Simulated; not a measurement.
AcP2 in the fluorite structure

The computed numbers are results of PBEsol, scalar-relativistic (no spin polarisation) in a plane-wave PAW code at 600 eV, 8×8×8 k-mesh, Gaussian smearing of 0.05 eV. The datasets are the program's generated set soft_2.

```yaml
crystal:
  lattice:
    - [0.00000, 3.47278, 3.47278]
    - [3.47278, 0.00000, 3.47278]
    - [3.47278, 3.47278, 0.00000]
  atoms:
    - { symbol: Ac, position: [0.00000, 0.00000, 0.00000] }
    - { symbol: P, position: [0.25000, 0.25000, 0.25000] }
    - { symbol: P, position: [0.75000, 0.75000, 0.75000] }
```

This is a trial structure made by placing the elements on a prototype's sites, so it needn't be the stable form.

**Question.** Which orbitals carry the states at the Fermi level, and how many states are there?

**Answer.** Within 0.1 eV of it: P 3p 76 %, Ac 6d 12 %, Ac 5f 8 % (shares among the projected shells; no valence p shell of Ac is among them). The density of states at the Fermi level is about 2.7 states/eV per cell, averaged over 0.3 eV.

Density of states (tetrahedra, averaged over 0.5 eV; states/eV per cell of 3 atoms; energy in eV from the Fermi level; projections on Löwdin-orthogonalised atomic orbitals, summed over sites):

```tsv
E	total	P 3p	Ac 6d	Ac 5f	Ac 7s	Ac 6p
-3.60	0.47	0.30	0.09	0.01	0.05	0.00
-3.10	1.33	0.86	0.28	0.04	0.09	0.01
-2.60	4.00	2.58	1.13	0.08	0.06	0.10
-2.10	3.53	2.40	0.71	0.16	0.08	0.10
-1.60	2.47	1.75	0.36	0.15	0.06	0.07
-1.10	1.75	1.26	0.23	0.13	0.02	0.04
-0.60	2.80	2.07	0.34	0.24	0.02	0.07
-0.10	2.60	1.94	0.30	0.22	0.02	0.04
0.40	4.13	3.24	0.43	0.30	0.03	0.06
0.90	0.92	0.76	0.03	0.11	0.00	0.01
1.40	0.00	0.00	0.00	0.00	0.00	0.00
1.90	0.00	0.00	0.00	0.00	0.00	0.00
2.40	0.16	0.01	0.11	0.00	0.02	0.00
2.90	1.71	0.14	1.15	0.15	0.11	0.00
3.40	3.13	0.30	2.10	0.37	0.08	0.01
3.90	2.52	0.18	1.79	0.29	0.04	0.01
```

The calculation's cell holds 31 valence electrons, an odd number. Without magnetic order each band takes two, so one stays part-filled and the crystal must be a metal. A formal count (Ac³⁺, P³⁻) falls 3 electrons a formula unit short of closing the anions' shells, so the anion bands keep holes, which fits the metal found.

These numbers lack spin–orbit coupling. Spin polarisation wasn't tried.

A run of the PBEsol single point behind this (3 atoms in its input) took 7.5 s on 4 threads of Intel Xeon Platinum 8259CL (Skylake/Cascade Lake), with a peak memory of 0.69 GiB. The command was `dft run input.yaml --threads 4 --pin off --max-ram 4096MiB --backend cpu --events-out ev --progress --plain --runs-dir out`. The host was shared, so the time is rough. The program was a development build.
